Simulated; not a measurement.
# TiNbB₄: stable or not

It was relaxed at this level from a Materials Project cell.

Level of theory: DFT PBE, scalar-relativistic, plane waves, PAW. Cutoff 420 eV, Γ-centred 12×12×6 mesh (6-atom cell), Gaussian smearing of 0.10 eV, no spin polarisation.

```xyz
6
Lattice="3.0729 0.0000 0.0000 -1.5365 2.6612 0.0000 0.0000 0.0000 6.5368" Properties=species:S:1:pos:R:3 pbc="T T T"
Ti    0.0000    0.0000    3.2684
Nb    0.0000    0.0000    0.0000
B     0.0000    1.7741    4.8491
B     0.0000    1.7741    1.6877
B     1.5365    0.8871    4.8491
B     1.5365    0.8871    1.6877
```

Formation energies are uncorrected and refer to the elements' standard structures at the same level.

**Question.** These tests were run: energy against the elements; random kick, then relaxation without symmetry; phonons on a 3×3×1 q mesh. What do they show?

**Answer.**

| test | result |
| --- | --- |
| energy against the elements | −0.91 eV/atom |
| random kick, then relaxation without symmetry | returns |
| phonons on a 3×3×1 q mesh | no imaginary mode on the mesh |

It fails none of these tests. Competing phases weren't compared here.

The kick test ran on a coarse mesh. The run for the phonons used a 12×12×6 k mesh and Fermi–Dirac smearing of 0.15 eV.

Wall time of the runs, where recorded: PBE single point (2 runs, 6 atoms), 1.7 to 6 s each; PBE cell relaxation (6 atoms), 23 s; PBE phonon run, 13 min. They ran on one thread of Arm Neoverse V2. This isn't a like-for-like benchmark. The hosts were shared, and the program was a development build.
